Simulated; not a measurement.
In DFT-PBE with PAW potentials, La$_{2}$WN$_{4}$ in the tetragonal phase (I4/mmm; La on 4e, W on 2a, N on 4e, N on 4c) relaxes to a = 3.996 Å, c = 12.751 Å. W has 6 nearest neighbours from 2.00 Å (octahedral). Its formation energy from the elements is -1.10 eV/atom, with no fitted shifts.

Electronic character: metallic (no gap). The magnetic state found is non-magnetic (starting moments vanished).

The bulk modulus is 190 GPa.

The start of the workflow was typed in or built on a structure type; neither database checked (COD, Materials Project) lists it. Whether it is the stable phase at ambient conditions was not checked. The PBE relaxation kept the symmetry of its start; its stability against distortions is not shown here. The workflow began spin-polarised and lost its moments. The cell computed holds one magnetic atom, so no antiferromagnetic order was within reach. The references are the lowest solids computed at this level, not always the standard phases (solids in place of the gases). Scalar-relativistic: spin–orbit coupling is off unless named, which matters more the heavier the elements.

Potentials: the later of the program's two PAW sets.
